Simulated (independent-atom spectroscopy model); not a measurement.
**ErCo₂Ge₂: photon attenuation**

Material: ErCo₂Ge₂, density 9.371 g/cm³ (from a DFT-relaxed cell). Computed as the mass-weighted sum of elemental attenuation coefficients from the Elam tables.

```tsv
hν (keV)	μ/ρ (cm²/g)	half-value layer (mm)	photo (%)	coherent (%)	incoherent (%)
7.59	99.34	0.00745	96.7	3.2	0.1
8.048	161.5	0.00458	98.1	1.9	0.0
10	184.7	0.00400	98.6	1.3	0.0
28.8	15.69	0.0471	95.1	4.2	0.7
40	6.416	0.115	91.9	6.3	1.8
59.54	6.460	0.115	94.8	3.3	1.8
100	1.706	0.434	87.9	5.2	6.8
140.5	0.7434	0.995	78.6	6.5	14.8
356	0.1392	5.31	32.9	6.2	60.9
487	0.1006	7.35	20.5	4.7	74.8
```
